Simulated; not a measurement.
TeMo (rock salt), relaxed with PBE (plane waves, PAW): a = b = c = 5.5658 Å, α = β = γ = 90.00°.

- ΔH_f (eV/atom): 0.91
- B₀ by P(V) fit (GPa): 113

Problem. The same phase is relaxed and computed with PBEsol in the same code. What are the cell and these values now?

Solution. a = 5.4885 Å, b = 5.4885 Å, c = 5.4885 Å, α = 90.00°, β = 90.00°, γ = 90.00°.

- ΔH_f (eV/atom) = 0.88
- B₀ by P(V) fit (GPa) = 129

Typed or built starts, not in the databases checked: TeMo, rock salt. Unstable at this level: TeMo, rock salt with PBEsol. All cells were relaxed under the symmetry of their starts (and spin orders); stability against distortions was not tested throughout. Rows with no word on spin ran without spin polarisation. Scalar-relativistic: spin–orbit coupling is off unless named, which matters more the heavier the elements.

Potentials: the later of the program's two PAW sets.

The program is a plane-wave DFT code.

Formation energies count from the lowest solids of the elements computed at the same level, not from gases.
